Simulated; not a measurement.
TbMg₃:
```xyz
4
Lattice="0.0000 3.6579 3.6579 3.6579 0.0000 3.6579 3.6579 3.6579 0.0000" Properties=species:S:1:pos:R:3 pbc="T T T"
Mg     3.6579     3.6579     3.6579
Tb     0.0000     0.0000     0.0000
Mg     1.8290     1.8290     1.8290
Mg     5.4869     5.4869     5.4869
```
Starting moments (μB, in the order of the atoms Mg Tb Mg Mg): 0.0 6.3 0.0 0.0.

Relaxed with r²SCAN.

**Question.** Map the valence electron density (e/Å³), cut off at 2 on the plane through (0.500, 0.500, 0.500) spanned by u = [1, 0, 0] and v = [-1, 1, 1] in lattice vectors, from DFT-r²SCAN with PAW potentials.

**Answer.** x is the fraction of u, y of v (the angle between them is 90°; rows are the nearest grid lines); atoms in the plane: Mg at (0.00, 0.00), Tb at (0.00, 0.50), Mg at (0.50, 0.75), Mg at (0.50, 0.25).
```
y \ x   0.000  0.0769  0.192  0.269  0.346  0.462  0.538  0.654  0.731  0.808  0.923   1.00
------  -----  ------  -----  -----  -----  -----  -----  -----  -----  -----  -----  -----
1.00     2.00    2.00  0.117  0.100  0.100  0.102  0.102  0.100  0.100  0.117   2.00   2.00
0.919    1.83   0.496  0.104  0.104  0.106  0.108  0.108  0.106  0.104  0.104  0.492   1.83
0.838   0.096   0.097  0.103  0.109  0.123  0.783  0.780  0.123  0.109  0.103  0.097  0.096
0.757   0.089   0.091  0.100  0.108  0.245   2.00   2.00  0.247  0.108  0.100  0.091  0.089
0.703   0.112   0.106  0.101  0.105  0.172   2.00   2.00  0.172  0.105  0.101  0.106  0.112
0.622    1.18   0.790  0.179  0.109  0.106  0.135  0.135  0.105  0.109  0.179  0.790   1.18
0.541    2.00    2.00  0.598  0.136  0.100  0.104  0.104  0.100  0.136  0.597   2.00   2.00
0.459    2.00    2.00  0.597  0.136  0.100  0.104  0.104  0.100  0.136  0.598   2.00   2.00
0.378    1.18   0.790  0.179  0.109  0.105  0.135  0.135  0.106  0.109  0.179  0.790   1.18
0.297   0.112   0.106  0.101  0.105  0.172   2.00   2.00  0.172  0.105  0.101  0.106  0.112
0.243   0.089   0.091  0.100  0.108  0.247   2.00   2.00  0.245  0.108  0.100  0.091  0.089
0.162   0.096   0.097  0.103  0.109  0.123  0.780  0.783  0.123  0.109  0.103  0.097  0.096
0.0811   1.83   0.492  0.104  0.104  0.106  0.108  0.108  0.106  0.104  0.104  0.496   1.83
0.000    2.00    2.00  0.117  0.100  0.100  0.102  0.102  0.100  0.100  0.117   2.00   2.00
```

The density is the valence pseudo-density with augmentation charge, so density and ELF within about 1 Å of a nucleus are not all-electron values.

Space group Fm-3m. The workflow started from an entry of the Crystallography Open Database (COD). Its standing as an ambient phase is unchecked. Symmetry was held in the r²SCAN relaxation; its stability against distortions is not shown here. Magnetic state: ferromagnetic, the only order run, not a proven ground state. The cell computed holds one magnetic atom, so no antiferromagnetic order was within reach. Caveat: open 4f shells can settle in a state that is not the lowest. Other orbital occupations within this spin state were not tried. No Hubbard U is applied. Scalar-relativistic: spin–orbit coupling is off unless named, which matters more the heavier the elements.

Potentials: the later of the program's two PAW sets.
